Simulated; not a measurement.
NaMgF3 (cubic perovskite), relaxed with PBEsol (plane waves, PAW): a = b = c = 3.907 Å, α = β = γ = 90.00°.

* **gap (eV)**: 5.99
* **B₀ by P(V) fit (GPa)**: 73.9

### Question
The same phase is relaxed and computed with HSE06 in the same code. What are the cell and these values now?

### Answer
a = 3.907 Å, b = 3.907 Å, c = 3.907 Å, α = 90.00°, β = 90.00°, γ = 90.00°.

* **gap (eV)**: 8.27
* **B₀ by P(V) fit (GPa)**: 75.6

Standing as an ambient phase not checked: NaMgF3, cubic perovskite. Unstable at this level: NaMgF3, cubic perovskite with PBEsol. All cells were relaxed under the symmetry of their starts (and spin orders); stability against distortions was not tested throughout.

Potentials: the later of the program's two PAW sets.

The program is a plane-wave DFT code.
